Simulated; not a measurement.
InPd (CsCl type), relaxed and computed with several functionals (plane waves, PAW). Much of their spread follows the volume that each gives.

```
functional  V (Å³/atom)  K_Hill (GPa)
----------  -----------  ------------
PBE               18.06           111
r²SCAN            17.43           132
LDA               16.61             ?
PBEsol            17.12           136
```

Task: Fit a straight line to ln K against ln V and predict the withheld value.

Result: Least squares on the 3 shown rows: ln K = -3.95 × ln V + (16.148), with a scatter of 2 %. For LDA this gives 156. The run itself gave 151. LDA's volume lies below those of the fit, so this is an extrapolation from three points, and its uncertainty is larger than their scatter: the miss doesn't show that LDA departs from the trend.

All cells were relaxed under the symmetry of their starts (and spin orders); stability against distortions was not tested throughout. Rows with no word on spin ran without spin polarisation. Scalar-relativistic: spin–orbit coupling is off unless named, which matters more the heavier the elements.

Potentials: the later of the program's two PAW sets.

The program is a plane-wave DFT code.
